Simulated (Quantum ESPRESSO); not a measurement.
## Quadrupole interaction in LaF₃ (changed cell)

```
LaF3
1.0
    4.14986     0.00000     0.00000
   -2.07493     3.59388     0.00000
    0.00000     0.00000     7.32650
La F
2 6
Direct
  0.66667   0.33333   0.75000
  0.33333   0.66667   0.25000
  0.33333   0.66667   0.92549
  0.66667   0.33333   0.07451
  0.66667   0.33333   0.42549
  0.33333   0.66667   0.57451
  0.00000   0.00000   0.25000
  0.00000   0.00000   0.75000
```
The cell was made here from a computed Materials Project entry: F3 and its equivalents moved by 0.04 Å along (0.00, 0.00, 1.00), space group kept. The parent is LaF3 in P6₃/mmc; whether this form has been observed was not checked. Stability against distortions was not tested. The run has no spin polarisation.

Principal values are ordered |Vxx| ≤ |Vyy| ≤ |Vzz|, η = (Vxx − Vyy)/Vzz, and C_Q = eQVzz/h is given by its size. Cores are frozen. Against all-electron runs on small test molecules, this scheme's |Vzz| missed by −6 to +4 % (−29 % in KF) on F. La had no test against all-electron runs. Spin–orbit coupling is left out, a limit on La.

Quadrupole moments taken as inputs (sizes, barn, from the tables of PySCF and pymatgen): ¹³⁹La 0.2.

Question: What do the calculations give at each independent site (field gradients by the PAW reconstruction of the field gradient on a scalar-relativistic PBE ground state (a modified build of Quantum ESPRESSO, JTH datasets), 30 Ha, k-mesh 6×6×3 through Γ)?

Answer: 
| site | site symmetry | Vzz (10²¹ V/m²) | η_Q | ∣C_Q∣ (MHz) |
|---|---|---|---|---|
| La (atoms 1, 2) | -6m2 | -6.74 | 0.00 | 32.6 (¹³⁹La) |
| F1 (atoms 3, 4, 5, 6) | 3m | 0.92 | 0.00 | – |
| F2 (atoms 7, 8) | -6m2 | -2.59 | 0.00 | – |
